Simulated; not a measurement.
A starting guess for Re:

```
CELL_PARAMETERS angstrom
      2.76100     0.00000     0.00000
     -1.38050     2.39110     0.00000
      0.00000     0.00000    13.36800
ATOMIC_POSITIONS crystal
  Re 0.00000 0.00000 0.66667
  Re 0.33333 0.66667 0.83333
  Re 0.00000 0.00000 0.00000
  Re 0.33333 0.66667 0.16667
  Re 0.00000 0.00000 0.33333
  Re 0.66667 0.33333 0.50000
```

Question: What pressure and largest force component does PBEsol (plane waves, PAW) find here?

Answer: -4.0 GPa and 0.04 eV/Å.

Question: Cell and atoms are relaxed under the start's symmetry. What changes?

Answer: The volume shrinks by 1.1 % and the energy changes by -2 meV/atom; space group P-6m2. Structure at the end of this first relaxation, on a coarse k-mesh:
```
CELL_PARAMETERS angstrom
      2.75306     0.00000     0.00000
     -1.37653     2.38422     0.00000
      0.00000     0.00000    13.30334
ATOMIC_POSITIONS crystal
  Re 0.00000 0.00000 0.66671
  Re 0.33333 0.66667 0.83319
  Re 0.00000 0.00000 0.00000
  Re 0.33333 0.66667 0.16681
  Re 0.00000 0.00000 0.33329
  Re 0.66667 0.33333 0.50000
```

The start of the workflow was typed in or built on a structure type; neither database checked (COD, Materials Project) lists it. It is not the phase usual at ambient conditions (space group No. 194). The cell was relaxed with PBEsol under the symmetry of its start; its stability against distortions is not shown here. No spin polarisation was allowed. Scalar-relativistic: spin–orbit coupling is off unless named, which matters more the heavier the elements.

Potentials: the earlier of the program's two PAW sets. The files were generated under PBE; for other functionals the program regenerates the frozen cores, and for LDA and PBEsol the local potential too.
